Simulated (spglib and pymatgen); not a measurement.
```cif
data_Gd4N4
_chemical_formula_sum 'Gd4 N4'
_space_group_name_H-M_alt 'Fm-3m'
_space_group_IT_number 225
_space_group_name_Hall '-F 4 2 3'
_cell_length_a 4.97691
_cell_length_b 4.97691
_cell_length_c 4.97691
_cell_angle_alpha 90.000
_cell_angle_beta 90.000
_cell_angle_gamma 90.000
loop_
_atom_site_label
_atom_site_type_symbol
_atom_site_symmetry_multiplicity
_atom_site_Wyckoff_symbol
_atom_site_fract_x
_atom_site_fract_y
_atom_site_fract_z
_atom_site_occupancy
Gd1 Gd 4 a 0.00000 0.00000 0.00000 1
N1 N 4 b 0.50000 0.50000 0.50000 1
```

Decompose the zone-centre vibrations into irreducible representations and say which are IR or Raman active.

Point group m-3m, 2 atoms in the primitive cell, 6 modes. Γ = 2T1u. Acoustic: T1u. IR active: T1u. Raman active: none. Silent: none. (Labels as in phonopy's character tables, standard setting.)

Coordinates from mp-940 of the Materials Project (computed, not measured). Worked out with spglib and pymatgen to 0.01 Å.
